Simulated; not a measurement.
A distorted cell of AlB₂ (space group P6/mmm):

```yaml
crystal:
  lattice:
    - [3.05663, 0.00000, 0.00000]
    - [-1.52831, 2.64712, 0.00000]
    - [0.00000, 0.00000, 3.32757]
  atoms:
    - { symbol: Al, position: [0.00000, 0.00000, 0.00000] }
    - { symbol: B, position: [0.66667, 0.33333, 0.50000] }
    - { symbol: B, position: [0.33333, 0.66667, 0.50000] }
```

These are PBEsol (plane waves to 420 eV, PAW, scalar-relativistic) values and carry that method's errors. k mesh 18×18×14 (Γ-centred), Fermi-Dirac smearing 0.05 eV. Energies are smeared free energies. Compression counts positive. AlB2 was relaxed with its symmetry unable to fall. The PAW data are the program's earlier set.

Give the stress tensor in GPa and the pressure.


```
  -11.8      0.0      0.0
    0.0    -11.8      0.0
    0.0      0.0     -7.0
```
The pressure, a third of the trace, is -10.2 GPa.

It is the relaxed cell scaled evenly to V/V₀ = 1.060, atoms relaxed where free. What is its energy relative to the relaxed cell?

17 meV/atom.

(A scan under strain: stresses follow from slopes of the energy per volume, elastic moduli from its curvatures.)
